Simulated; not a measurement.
Relaxed-ion elastic tensor of Li₂CeP₂ in space group P-3m1 (No. 164; Li on 2d, Ce on 1a, P on 2d) in GPa (Voigt order), DFT-r²SCAN with PAW potentials; density 3.61 g/cm³, 19.87 Å³ per atom.

```
 117  29.4  33.9  -2.6   0.0   0.0
29.4   117  33.9   2.6   0.0   0.0
33.9  33.9  92.4   0.0   0.0   0.0
-2.6   2.6   0.0  34.8   0.0   0.0
 0.0   0.0   0.0   0.0  34.8  -2.6
 0.0   0.0   0.0   0.0  -2.6  43.6
```

Is the crystal mechanically stable?

Yes: the smallest eigenvalue of C is 34.1 GPa.

Work out the Voigt, Reuss and Hill averages.

K_V = 57.8, K_R = 57.3, K_H = 57.6; G_V = 37.9, G_R = 37.1, G_H = 37.5 GPa.

Give Young's modulus, Poisson's ratio, Pugh's ratio and the universal anisotropy index.

E = 9KG/(3K + G) = 92.4 GPa; ν = 0.23; K/G = 1.54 (brittle by the Pugh limit of 1.75); A_U = 5G_V/G_R + K_V/K_R − 6 = 0.11.

Estimate the sound speeds and the Debye temperature.

v_l = √((K + 4G/3)/ρ) = 5460 m/s, v_t = √(G/ρ) = 3220 m/s, mean 3570 m/s; Θ = (h/k)(3n/4πV)^(1/3) v_m = 393 K.

Solve the Christoffel equation for the three sound speeds along x, y, z.

Eigenvalues of C_ijkl n_j n_l equal ρv². In km/s, slowest first: x 3.07, 3.51, 5.69; y 3.10, 3.48, 5.69; z 3.11, 3.11, 5.06.

How much does each axis shrink under pressure?

Linear compressibilities β_i = Σ_j S_ij (j = 1 to 3): x 5.2, y 5.2, z 7.0 per TPa.

The workflow started from a Materials Project entry (that database holds measured and hypothetical structures alike); the Crystallography Open Database copy checked does not list it. Its standing as an ambient phase is unchecked. The cell was relaxed with r²SCAN under the symmetry of its start; of distortions, only those at the zone centre were tested. The run is not spin-polarised. The 4f shell is in the valence. No Hubbard U is applied. Spin–orbit coupling is left out wherever it is not named.

Potentials: the later of the program's two PAW sets.
